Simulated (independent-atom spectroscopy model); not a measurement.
# X-ray reflectivity of Fe / SrTiO₃

Calculated: specular X-ray reflectivity by Parratt recursion with Névot-Croce roughness and Henke factors; no beam divergence or background; θ is the grazing angle of incidence, not 2θ. Photon energy 8047.8 eV; layers from the top.

```csv
layer,density (g/cm³),thickness (nm),roughness of its top (nm)
Fe,7.18,12.8,0.24
SrTiO₃,5.12,substrate,0.24
```

| θ (°) | log₁₀ R |
| --- | --- |
| 0.1 | -0.03 |
| 0.15 | -0.05 |
| 0.2 | -0.07 |
| 0.25 | -0.10 |
| 0.3 | -0.16 |
| 0.35 | -0.34 |
| 0.4 | -0.63 |
| 0.45 | -1.11 |
| 0.5 | -1.65 |
| 0.55 | -1.78 |
| 0.6 | -1.76 |
| 0.65 | -1.87 |
| 0.7 | -2.12 |
| 0.75 | -2.48 |
| 0.8 | -2.72 |
| 0.85 | -2.66 |
| 0.9 | -2.59 |
| 0.95 | -2.63 |
| 1 | -2.80 |
| 1.05 | -3.09 |
| 1.1 | -3.36 |
| 1.15 | -3.35 |
| 1.2 | -3.22 |
| 1.25 | -3.18 |
| 1.3 | -3.26 |
| 1.35 | -3.47 |
| 1.4 | -3.75 |
| 1.45 | -3.91 |
| 1.5 | -3.80 |
| 1.55 | -3.67 |
| 1.6 | -3.66 |
| 1.65 | -3.77 |
| 1.7 | -4.00 |
| 1.75 | -4.27 |
| 1.8 | -4.32 |
| 1.85 | -4.17 |
| 1.9 | -4.06 |
| 1.95 | -4.07 |
| 2 | -4.20 |
| 2.05 | -4.44 |
| 2.1 | -4.69 |
| 2.15 | -4.67 |
| 2.2 | -4.50 |
| 2.25 | -4.41 |
| 2.3 | -4.44 |
| 2.35 | -4.59 |
| 2.4 | -4.85 |
| 2.45 | -5.05 |
| 2.5 | -4.98 |
| 2.55 | -4.81 |

The reflectivity stays below one half from 0.35° on. Away from its ends the grid shows 7 minima deeper than 0.02 in log₁₀ R, and log₁₀ R is -4.8 at 2.55°.
